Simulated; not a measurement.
**Barrier of one jump, B in HfS₂**

Theory: DFT PBE+D3(BJ), scalar-relativistic, plane waves, PAW. Settings: 420 eV cutoff, 3×3×3 k-mesh, Gaussian smearing of 0.02 eV, no spin polarisation.

Host crystal, relaxed:

```
CELL_PARAMETERS angstrom
3.60586 0.00000 0.00000
-1.80293 3.12277 0.00000
0.00000 0.00000 5.77039
ATOMIC_POSITIONS crystal
Hf 0.00000 0.00000 0.00000
S 0.66667 0.33333 0.74761
S 0.33333 0.66667 0.25239
```

In a supercell of 12 host sites with charge +1, interstitial B hops to an equivalent place, moving 2.44 Å between the relaxed ends. Climbing-image nudged elastic band at fixed cell with images 0 (start) to 6 (end), the path measured over all atoms, converged to 0.05 eV/Å; the order of the saddle wasn't checked, and the small cell leaves errors of about a tenth of an eV.

Supercell rows in host cell vectors: 1 0 1; 1 0 -1; 0 2 0. B was set at (0.312, 0.625, 0.625) of the host cell.

At the relaxed start B has 2 S at 1.97 Å, 1 S at 1.98 Å, 1 S at 2.04 Å, 3 Hf at 3.08 Å.

Spin-orbit coupling is left out, which matters for the bands and energies of heavy elements.

How high is the barrier, and where does the atom pass?

0.90 eV at image 3, where B has 2 S at 1.71 Å, 2 S at 3.10 Å, 2 S at 3.14 Å.

The relaxation kept the symmetry at the defect while a level is partly filled, so a state in which the carrier settles on fewer atoms was held off and may lie lower. The cell is also small for a charged defect.

Cost: 1 run of about 48 core-minutes, on AMD EPYC 7R43 (Zen 3) (shared hosts).